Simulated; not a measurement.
KNbO₃ (tetragonal-perovskite type, space group P4mm)

Space group P4mm (No. 99); a = b = 3.9925 Å, c = 4.2240 Å, α = β = γ = 90.00°

| atom | site | symmetry | x | y | z |
|---|---|---|---|---|---|
| Nb | 1b | 4mm | 0.5000 | 0.5000 | 0.4587 |
| K | 1a | 4mm | 0.0000 | 0.0000 | 0.9411 |
| O | 1b | 4mm | 0.5000 | 0.5000 | 0.8928 |
| O | 2c | 2mm. | 0.0000 | 0.5000 | 0.4067 |

The volume is varied about the relaxed value V₀ at fixed cell shape. The atoms relax within the cell's symmetry.

The numbers are results of PBE (plane waves to 420 eV, PAW, scalar-relativistic), not measurements. k mesh 9×9×8 (Γ-centred), Fermi-Dirac smearing 0.05 eV. Energies are smeared free energies. With the shape held, the modulus is that of even scaling; a crystal free to change shape is softer. KNbO3 is run without spin polarisation. KNbO3 was relaxed with its symmetry unable to fall. This is a high-temperature form of KNbO3. The zero of ΔE is the relaxed starting cell.

```json
[
 {"V (Å³/atom)": "12.119", "ΔE (meV/atom)": "66.5"},
 {"V (Å³/atom)": "12.456", "ΔE (meV/atom)": "35.3"},
 {"V (Å³/atom)": "12.793", "ΔE (meV/atom)": "14.8"},
 {"V (Å³/atom)": "13.129", "ΔE (meV/atom)": "3.5"},
 {"V (Å³/atom)": "13.466", "ΔE (meV/atom)": "0.0"},
 {"V (Å³/atom)": "13.803", "ΔE (meV/atom)": "3.1"},
 {"V (Å³/atom)": "14.139", "ΔE (meV/atom)": "11.9"},
 {"V (Å³/atom)": "14.476", "ΔE (meV/atom)": "25.5"},
 {"V (Å³/atom)": "14.813", "ΔE (meV/atom)": "43.3"}
]
```

Q: What is the fitted pressure derivative B₀′?

A: 5.4.

Q: What bulk modulus at fixed cell shape B₀ follows from a third-order Birch-Murnaghan fit?

A: 126 GPa. Check by three points about V = 13.466 Å³/atom, step 0.337: d²E/dV² ≈ (3.5 − 2·0.0 + 3.1) meV / 0.337² = 0.0582 eV/Å⁶, and V·d²E/dV² × 160.2 = 126 GPa.

(A scan under strain: stresses follow from slopes of the energy per volume, elastic moduli from its curvatures.)
